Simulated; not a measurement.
Relaxed Na₂S (anti-fluorite):

```
Na2S
1.0
    0.00000     6.56784     6.56784
    3.28392     0.00000     3.28392
    3.28392     3.28392     0.00000
Na S
4 2
Direct
  0.12500   0.25000   0.25000
  0.62500   0.25000   0.25000
  0.37500   0.75000   0.75000
  0.87500   0.75000   0.75000
  0.00000   0.00000   0.00000
  0.50000   0.00000   0.00000
```

The atoms are displaced by Q × the pattern below (from a DFPT mode at L = (0.5, 0.0, 0.0), largest move 1; Q in Å), at fixed cell. (q is in reciprocal vectors of the primitive cell; the cell shown is doubled to hold the pattern.)

```tsv
atom	x	y	z
Na1	0.039	-0.039	-0.039
Na2	-0.039	0.039	0.039
Na3	-0.039	0.039	0.039
Na4	0.039	-0.039	-0.039
S5	-0.577	0.577	0.577
S6	0.577	-0.577	-0.577
```

Calculation: PBE (plane waves to 420 eV, PAW, scalar-relativistic). k mesh 9×9×9 (Γ-centred), Fermi-Dirac smearing 0.05 eV. The energy includes the smearing's −TS. Na2S was relaxed with its symmetry unable to fall. The zero of ΔE is the undisplaced structure.

```
Q (Å)   ΔE (meV/cell)
------  -------------
-0.100           55.5
-0.067           24.6
-0.033            6.1
0.000             0.0
0.033             6.1
0.067            24.6
0.100            55.5
```

**Question.** Which DFPT wavenumber at L = (0.5, 0.0, 0.0) belongs to this mode?
(A) 98 cm⁻¹
(B) 216 cm⁻¹
(C) 161 cm⁻¹

**Answer.** B, 216 cm⁻¹. The curvature of the scan gives 216 cm⁻¹

(A displaced cell: forces are minus the slopes of the energy, force constants its curvatures, and phonons follow from these.)
